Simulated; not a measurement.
ScPd (CsCl type, Pm-3m) is relaxed with r²SCAN in a plane-wave PAW code. What lattice parameters of the conventional cell result?

a = 3.295 Å.

The first step of the workflow began from a Materials Project structure, measured or hypothetical; the Crystallography Open Database files this formula in space group No. 221, but the cells were not matched. Whether it is the stable phase at ambient conditions was not checked. Symmetry was held in the r²SCAN relaxation; its stability against distortions is not shown here. No spin polarisation was allowed.

Potentials: the later of the program's two PAW sets.
